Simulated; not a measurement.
K2PdF6:
```
CELL_PARAMETERS angstrom
      5.70949     0.00000     0.00000
     -2.85474     4.94456     0.00000
      0.00000     0.00000     4.61518
ATOMIC_POSITIONS crystal
  K  0.33333 0.66667 0.71646
  K  0.66667 0.33333 0.28354
  Pd 0.00000 0.00000 0.00000
  F  0.83733 0.16267 0.77363
  F  0.16267 0.83733 0.22637
  F  0.83733 0.67466 0.77363
  F  0.16267 0.32534 0.22637
  F  0.32534 0.16267 0.77363
  F  0.67466 0.83733 0.22637
```

Relaxed with r²SCAN. Special points in fractions of this cell's reciprocal vectors: Γ (0.000, 0.000, 0.000); M (0.500, 0.000, 0.000); K (0.333, 0.333, 0.000); A (0.000, 0.000, 0.500); L (0.500, 0.000, 0.500); H (0.333, 0.333, 0.500).

Q: List the band energies nearest the valence-band maximum at these points for DFT-r²SCAN with spin–orbit coupling with PAW potentials.

A: In eV from the valence-band maximum; about four levels below and three above (degenerate sets whole), none deeper than 8.9 eV; points with the same levels are listed once.

```csv
k,below,above
Γ,-0.33 -0.33 -0.18 -0.18,2.94 2.94 2.96 2.96
M,-0.25 -0.25 -0.03 -0.03,2.62 2.62 2.95 2.95
K,-0.21 -0.21 -0.06 -0.06,2.76 2.76 2.77 2.77
A,-0.42 -0.42 -0.19 -0.19,2.91 2.91 2.92 2.92
L,-0.24 -0.24 0.00 0.00,2.59 2.59 2.91 2.91
H,-0.29 -0.29 0.00 0.00,2.73 2.73 2.74 2.74
```

Space group P-3m1. The first step of the workflow began from a Materials Project structure, measured or hypothetical; the Crystallography Open Database files this formula in space group No. 164, but the cells were not matched. Its standing as an ambient phase is unchecked. The cell was relaxed with r²SCAN under the symmetry of its start; its stability against distortions is not shown here. The run is not spin-polarised.

Potentials: the later of the program's two PAW sets.
